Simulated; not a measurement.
## CdCo3N: course of a relaxation

The calculation used DFT r2SCAN, scalar-relativistic, plane waves, PAW. Run with 500 eV cutoff, 10×10×10 k-mesh, Gaussian smearing of 0.10 eV, collinear spin.

What was changed: relaxed at 20 GPa.

With moments and this functional the run may sit in a state above the lowest one.

Other phases may be more stable at this pressure.

Command:

```bash
dft run input.yaml --threads 1 --pin off --max-ram 2560MiB --backend cpu --events-out ev --progress --plain --runs-dir out
```

Input:

```yaml
crystal:
  lattice:
    - [3.7149840501, 0.0, 0.0]
    - [0.0, 3.7149840501, 0.0]
    - [0.0, 0.0, 3.7149840501]
  atoms:
    - { symbol: Cd, position: [0.0, 0.0, 0.0] }
    - { symbol: Co, position: [0.0, 0.5, 0.5], spin: 1.3 }
    - { symbol: Co, position: [0.5, 0.0, 0.5], spin: 1.3 }
    - { symbol: Co, position: [0.5, 0.5, 0.0], spin: 1.3 }
    - { symbol: "N", position: [0.5, 0.5, 0.5], spin: 0.14 }
basis:
  ecutwfc: 500
kpoints:
  mp_grid: { grid: [10, 10, 10] }
hamiltonian:
  xc: r2scan
scf:
  occupations: { method: gaussian, width: 0.1 }
output:
  forces: true
  stress: true
  eigenvalues: true
  populations: true
magnetization:
  spin_polarized: true
relax:
  adjacent_minimum: "off"
  f_tol: 0.008
  max_steps: 50
  cell: { stress_tol: 0.08, p_target: 20.0 }
```

F is the free energy. Steps run on the plane waves of an earlier cell, but the last one, and at times one on the way, on a freshly chosen basis, so a repeated geometry can differ a little in energy. The relaxation lowers the enthalpy F + PV at the target pressure, so F itself can rise.

Steps:

```json
{"step": "1", "F − F(1) (eV)": "0.0000", "largest force component (eV/Å)": "0.000", "V (Å³/atom)": "10.254", "P (GPa)": "20.64"}
{"step": "2", "F − F(1) (eV)": "-0.0092", "largest force component (eV/Å)": "0.000", "V (Å³/atom)": "10.269", "P (GPa)": "20.22"}
{"step": "3", "F − F(1) (eV)": "-0.0139", "largest force component (eV/Å)": "0.000", "V (Å³/atom)": "10.276", "P (GPa)": "20.00"}
{"step": "4", "F − F(1) (eV)": "-0.0140", "largest force component (eV/Å)": "0.000", "V (Å³/atom)": "10.276", "P (GPa)": "20.01"}
```

Relaxed structure:

```yaml
crystal:
  lattice:
    - [3.71765, 0.00000, 0.00000]
    - [0.00000, 3.71765, 0.00000]
    - [0.00000, 0.00000, 3.71765]
  atoms:
    - { symbol: Cd, position: [0.00000, 0.00000, 0.00000] }
    - { symbol: Co, position: [0.00000, 0.50000, 0.50000] }
    - { symbol: Co, position: [0.50000, 0.00000, 0.50000] }
    - { symbol: Co, position: [0.50000, 0.50000, 0.00000] }
    - { symbol: N, position: [0.50000, 0.50000, 0.50000] }
```

Symmetry: Pm-3m, No. 221, cubic system. The conventional cell has a = 3.718 Å, b = 3.718 Å, c = 3.718 Å, α = 90.00°, β = 90.00°, γ = 90.00°. Around Cd (site symmetry m-3m) lie 12 Co at 2.63 Å. Around Co (site symmetry 4/mmm) lie 2 N at 1.86 Å. N (site symmetry m-3m) has 6 Co at 1.86 Å as nearest neighbours.

The run converged. It took 3.6 min on 1 thread of Arm Neoverse V1, with other jobs on the host, peak memory 0.68 GiB.